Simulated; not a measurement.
RaS in the NiAs-type structure

The computed numbers are results of PBE, scalar-relativistic (no spin polarisation) in a plane-wave PAW code at 600 eV, Γ-centred 8×8×4 mesh, 0.05 eV Gaussian smearing. The datasets are the program's generated set soft_2.

```yaml
crystal:
  lattice:
    - [4.57018, 0.00000, 0.00000]
    - [-2.28509, 3.95789, 0.00000]
    - [0.00000, 0.00000, 8.05082]
  atoms:
    - { symbol: Ra, position: [0.00000, 0.00000, 0.00000] }
    - { symbol: Ra, position: [0.00000, 0.00000, 0.50000] }
    - { symbol: S, position: [0.33333, 0.66667, 0.25000] }
    - { symbol: S, position: [0.66667, 0.33333, 0.75000] }
```

This is a trial structure: the heavier alkaline earths' oxides and chalcogenides take the rock-salt structure.

The cell above was scaled in volume, and shape and atoms were relaxed at each volume within its symmetry. Energies are counted from the cell above.

Cell and atoms are those of this level's equilibrium.

| V (Å³/atom) | ΔE (meV/atom) | P from the stress (GPa) |
| --- | --- | --- |
| 34.404 | 13.39 | 2.28 |
| 34.950 | 6.83 | 1.59 |
| 35.678 | 1.57 | 0.74 |
| 36.406 | 0.00 | -0.03 |
| 37.134 | 1.69 | -0.71 |
| 37.863 | 6.34 | -1.33 |
| 38.955 | 18.25 | -2.14 |
| 40.047 | 35.20 | -2.82 |

Question: Do the energies and the pressures agree? Compare −ΔE/ΔV between neighbouring points (1 meV/Å³ = 0.1602 GPa) with the mean of their pressures.

Answer: 
```
interval (Å³/atom)  −ΔE/ΔV (GPa)  mean P (GPa)
    34.40 to 34.95           1.9           1.9
    34.95 to 35.68           1.2           1.2
    35.68 to 36.41           0.3           0.4
    36.41 to 37.13          -0.4          -0.4
    37.13 to 37.86          -1.0          -1.0
    37.86 to 38.95          -1.7          -1.7
    38.95 to 40.05          -2.5          -2.5
```
They differ by 0.01 GPa at most.

Question: What do the two routes give for V0, B0 and B0′?

Answer: A third-order Birch–Murnaghan fit of the energies: V0 = 36.38 Å³/atom, B0 = 36 GPa, B0′ = 4.4. A polynomial of P in ln V, with B = −dP/d ln V at P = 0: V0 = 36.38 Å³/atom, B0 = 36 GPa, B0′ = 4.3.

B0·V0 = 36.2 GPa × 36.38 Å³ = 8.23 eV/atom sets the scale: near the minimum ΔE ≈ ½ B0 V0 x², with x = V/V0 − 1, and a pressure of 0.4 GPa squeezes the volume by about 1 %. At the ends of the curve: x = −5.4 % predicts 12.1 meV/atom and the run gives 13.4; x = +10.1 % predicts 41.8 meV/atom and the run gives 35.2. The curve is steeper than the parabola on the compressed side and flatter on the expanded side: the bulk modulus rises with pressure.

 Spin–orbit coupling, which matters for such heavy elements, is left out.

Wall time of the runs with 4 atoms in the input, where recorded: PBE fixed-volume relaxation (7 runs), 27 to 46 s each; PBE single point, 66 s. They ran on 2 threads (processor not recorded). This isn't a like-for-like benchmark. The program was a development build.
